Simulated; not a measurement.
RbCaH₃:
```
RbCaH3
1.0
    4.52650     0.00000     0.00000
    0.00000     4.52650     0.00000
    0.00000     0.00000     4.52650
Rb Ca H
1 1 3
Direct
  0.00000   0.00000   0.00000
  0.50000   0.50000   0.50000
  0.50000   0.00000   0.50000
  0.00000   0.50000   0.50000
  0.50000   0.50000   0.00000
```

Relaxed with HSE06. Special points in fractions of this cell's reciprocal vectors: Γ (0.000, 0.000, 0.000); X (0.000, 0.500, 0.000); M (0.500, 0.500, 0.000); R (0.500, 0.500, 0.500).

Task: List the band energies nearest the valence-band maximum at these points for the unnamed program at the HSE06 level (PAW).

Result: In eV from the valence-band maximum; about four levels below and three above (degenerate sets whole), none deeper than 8.9 eV; points with the same levels are listed once.

```
k              below           above
-  -----------------  --------------
Γ  -2.94 -0.32 -0.32  7.95 7.95 7.95
X  -1.59 -0.68 -0.08  7.17 7.36 7.36
M    -1.17 0.00 0.00  4.46 6.62 6.62
R  -0.20 -0.20 -0.20  5.89 5.89 5.89
```

Space group Pm-3m (cubic perovskite). The workflow started from a Materials Project entry (that database holds measured and hypothetical structures alike); the Crystallography Open Database files this formula in space group No. 221, but the cells were not matched. Its standing as an ambient phase is unchecked. Symmetry was held in the HSE06 relaxation; its stability against distortions is not shown here. The hybrid was solved on a coarse mesh, the path and, where they were found, the r²SCAN edge points; its band edges are the extreme levels among these. Spin–orbit coupling is left out wherever it is not named.

Potentials: the later of the program's two PAW sets.
